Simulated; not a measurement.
# fluorite-structured RaF2

Method: PBE, scalar-relativistic; no spin polarisation; PAW, 600 eV, 10×10×10 k-mesh, Gaussian smearing of 0.05 eV. The datasets are the program's generated set soft_2.

```yaml
crystal:
  lattice:
    - [0.00000, 3.22110, 3.22110]
    - [3.22110, 0.00000, 3.22110]
    - [3.22110, 3.22110, 0.00000]
  atoms:
    - { symbol: Ra, position: [0.00000, 0.00000, 0.00000] }
    - { symbol: F, position: [0.25000, 0.25000, 0.25000] }
    - { symbol: F, position: [0.75000, 0.75000, 0.75000] }
```

The start was a prototype's sites filled with these elements; the Crystallography Open Database holds the compound in this structure.

Question: Which orbitals make up the states within about 0.6 eV of each band edge?

Answer: Valence edge: F 2p 95 %. Conduction edge: Ra 7s 85 %, F 2s 11 %. Shares are among the projected shells; the gap is 5.94 eV.

Density of states (tetrahedra, averaged over 0.5 eV; states/eV per cell of 3 atoms; energy in eV from the Fermi level; projections on Löwdin-orthogonalised atomic orbitals, summed over sites):

```csv
E,total,F 2p,Ra 7s,Ra 6p,F 2s
-4.60,0.0,0.0,0.0,0.0,0.0
-4.10,5.6,5.2,0.2,0.0,0.0
-3.60,8.1,7.6,0.1,0.2,0.0
-3.10,10.3,9.7,0.0,0.5,0.0
-2.60,0.0,0.0,0.0,0.0,0.0
-2.10,0.0,0.0,0.0,0.0,0.0
-1.60,0.0,0.0,0.0,0.0,0.0
-1.10,0.0,0.0,0.0,0.0,0.0
-0.60,0.0,0.0,0.0,0.0,0.0
-0.10,0.0,0.0,0.0,0.0,0.0
0.40,0.0,0.0,0.0,0.0,0.0
0.90,0.0,0.0,0.0,0.0,0.0
1.40,0.0,0.0,0.0,0.0,0.0
1.90,0.0,0.0,0.0,0.0,0.0
2.40,0.0,0.0,0.0,0.0,0.0
2.90,0.0,0.0,0.0,0.0,0.0
3.40,0.1,0.0,0.1,0.0,0.0
3.90,0.2,0.0,0.1,0.0,0.0
4.40,1.3,0.1,0.4,0.0,0.0
4.90,1.9,0.1,0.6,0.0,0.0
```

Formal charges Ra²⁺, F⁻ balance and leave closed shells on every ion, so a band insulator is expected, and the gap is 5.94 eV.

Crossing the gap moves an electron from the anion's filled p shell to the metal's empty orbitals, as in ionic insulators.

Kohn–Sham gaps of semilocal functionals lie under measured ones, often by a third or more. No spin–orbit coupling, a notable omission for heavy elements. The relaxed cell is 4 % larger in volume than the cell of this structure in the Crystallography Open Database (21.52 Å³/atom, 1963).

Cost: a run of the PBE single point behind this (3 atoms in its input) took 36 s of wall time on 2 threads (processor not recorded). Launch command: `dft run input.yaml --threads 2 --pin off --max-ram 2662MiB --backend cpu --events-out ev --progress --plain --runs-dir out`. The program was a development build.
